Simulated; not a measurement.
# Ba3AlN3 — ¹³⁵Ba nuclear quadrupole resonance

Cell: a computed structure from the Materials Project (it need not be an observed phase), atoms as given.

Space group P6_3/m (No. 176); a = 8.3847, c = 5.6100 Å, γ = 120.00°.

```
site  Wyckoff  site symmetry       x       y       z
  Ba       6h            m..  0.9423  0.6367  0.2500
  Al       2c           -6..  0.6667  0.3333  0.7500
   N       6h            m..  0.8754  0.5657  0.7500
```

One atom of each set is listed.

Method: Kohn–Sham DFT, PBE, plane waves and PAW (field gradients read without the response of the frozen cores, which leaves them typically 4 to 6 % off), scalar-relativistic, 420 eV cutoff, Γ-centred 4×4×5 k-points, Fermi–Dirac smearing 0.02 eV.

¹³⁵Ba: I = 3/2, Q = 153.0 mb (year-2017 value). Static lattice, zero field.

(1) Predict the zero-field ¹³⁵Ba lines of each site.

(2) And for ¹³⁷Ba (I = 3/2, Q = 236.0 mb) on Ba?

Results:

(1) For I = 3/2 there is one line, ν = (|C_Q|/2)(1 + η²/3)^½.

| site | atoms | V_zz (10²¹ V/m²) | C_Q (MHz) | η | line frequencies (MHz) |
| --- | --- | --- | --- | --- | --- |
| Ba | 6 | 16.81 | 62.2 | 0.41 | 31.9 |

(2) C_Q scales with Q to 95.9 MHz, with lines at 49.3 MHz.

Without spin–orbit coupling (the program notes it for Ba) the gradients can shift by some per cent, and by up to a factor of two, as the program warns. With a gap of 0.3 eV on this mesh, the gradients can still move by some per cent as the k-mesh gets denser.

Hardware: 1 thread of Intel Xeon 6975P-C (Granite Rapids) (x86_64; 16 cores open to the job, memory cap 3.0 GiB, no GPU), a shared host with a load of 0.4 a core. Wall time 14 s, CPU time 15 s, peak memory 0.69 GiB.
